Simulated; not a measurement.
# SrMg: what symmetry allows forces and stress to be

```
CELL_PARAMETERS angstrom
4.05167 0.00000 0.00000
-2.02584 3.50885 0.00000
0.00000 0.00000 5.58938
ATOMIC_POSITIONS crystal
Sr 0.00000 0.00000 0.01610
Mg 0.66667 0.33333 0.50000
```

Computed with DFT PBEsol, scalar-relativistic, plane waves, PAW.

Plane waves to 420 eV, a k mesh through Γ of 12×12×8 on the computed 2-atom cell and Gaussian smearing (0.10 eV); no spin polarisation.

This distorted cell has space group P3m1, with 6 operations.

Task: Without a calculation: in which directions can each atom feel a force?

Result: A force must be left unchanged by every operation that keeps its atom in place, so it lies in the space that those operations leave fixed. Atoms that the group maps onto each other feel forces of one size.
| atom | site symmetry | operations at the site | equivalent to atom | allowed force (Cartesian) |
| --- | --- | --- | --- | --- |
| Sr1 | 3m. | 6 | 1 | along (0.00, 0.00, 1.00) |
| Mg2 | 3m. | 6 | 2 | along (0.00, 0.00, 1.00) |

That leaves 2 independent force components of 6, tied by 1 condition that the forces sum to zero, so 1 remains. A relaxation in this cell that keeps the symmetry moves the atoms in these directions alone.

Task: And the stress tensor?

Result: It must be invariant under the point group, which leaves 2 independent components: yz, xz, xy vanish; xx = yy.

Task: Do the computed values obey this?

Result: Yes. Forces (eV/Å):
```
Sr1  0.000  0.000 -0.162
Mg2  0.000  0.000  0.162
```

Stress (GPa, compression positive, xx yy zz yz xz xy): -0.77 -0.77 -0.41 0.00 0.00 0.00. The program imposes the same operations on density, forces and stress, so this confirms the analysis and is no independent test of the calculation.

The PBEsol single point behind this (2 atoms in its input) took 20 s of wall time on one thread (processor not recorded). The command was `dft run input.yaml --threads 1 --pin off --max-ram 1331MiB --backend cpu --events-out ev --progress --plain --runs-dir out`. The program was a development build.
